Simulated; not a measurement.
With PBE (plane waves, PAW), TiTe₂ in the CdI2 type structure (P-3m1) relaxes to a = 3.771 Å, c = 6.890 Å. Ti has 6 nearest neighbours from 2.78 Å (octahedral); Te has 3 nearest neighbours from 2.78 Å (trigonal pyramidal). Its formation energy from the elements is -0.70 eV/atom, with no fitted shifts.

Electronic character: metallic (no gap).

Symmetry was held in the PBE relaxation. No spin polarisation was allowed. A crystal of weakly bound layers computed without a dispersion correction: the cell and the soft elastic constants depend strongly on that. The references are the lowest solids computed at this level, not always the standard phases. Spin–orbit coupling is left out wherever it is not named.

Potentials: the earlier of the program's two PAW sets.
